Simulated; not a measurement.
Data:

ScF3:
```
ScF3
1.0
    4.02136     0.00000     0.00000
    0.00000     4.02136     0.00000
    0.00000     0.00000     4.02136
Sc F
1 3
Direct
  0.00000   0.00000   0.00000
  0.00000   0.00000   0.50000
  0.50000   0.00000   0.00000
  0.00000   0.50000   0.00000
```

This is the PBEsol-relaxed structure.

All from the unnamed program at the PBEsol level (PAW), unless another level is named. Estimate the Young's modulus.

112 GPa.

Next, the elastic constants (relaxed ions, GPa)?

C11 = 253, C12 = 18.3, C44 = 18.4.

Space group Pm-3m (ReO3 type). The workflow started from a Materials Project entry (that database holds measured and hypothetical structures alike); the Crystallography Open Database files this formula in space group No. 221, but the cells were not matched. Whether it is the stable phase at ambient conditions was not checked. The cell was relaxed with PBEsol under the symmetry of its start; whether a distortion lowers the energy is not shown. The run is not spin-polarised.

Potentials: the earlier of the program's two PAW sets. The files were generated under PBE; for other functionals the program regenerates the frozen cores, and for LDA and PBEsol the local potential too.
